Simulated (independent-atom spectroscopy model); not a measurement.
X-ray reflectivity of Cr / NiO / AlN / MgO

Calculated: specular X-ray reflectivity by Parratt recursion with Névot-Croce roughness and Henke factors; no beam divergence or background; θ is the grazing angle of incidence, not 2θ. Photon energy 17479.3 eV; layers from the top.

```
layer  density (g/cm³)  thickness (nm)  roughness of its top (nm)
   Cr             6.49            1.91                       0.53
  NiO             6.15              23                       0.64
  AlN             3.04            9.05                       0.44
  MgO             3.58       substrate                       0.92
```

```csv
θ (°),log₁₀ R
0.06,-0.01
0.07,-0.01
0.08,-0.01
0.09,-0.02
0.1,-0.02
0.11,-0.02
0.12,-0.03
0.13,-0.03
0.14,-0.04
0.15,-0.06
0.16,-0.12
0.17,-0.32
0.18,-1.20
0.19,-0.99
0.2,-0.85
0.21,-1.05
0.22,-1.52
0.23,-2.04
0.24,-1.79
0.25,-1.58
0.26,-1.55
0.27,-1.68
0.28,-1.97
0.29,-2.48
0.3,-2.67
0.31,-2.27
0.32,-2.05
0.33,-2.02
0.34,-2.16
0.35,-2.51
0.36,-3.12
0.37,-3.16
0.38,-2.69
0.39,-2.49
0.4,-2.47
0.41,-2.59
0.42,-2.86
0.43,-3.28
0.44,-3.59
0.45,-3.30
```

The reflectivity stays below one half from 0.17° on. Away from its ends the grid shows 5 minima deeper than 0.02 in log₁₀ R, and log₁₀ R is -3.3 at 0.45°.
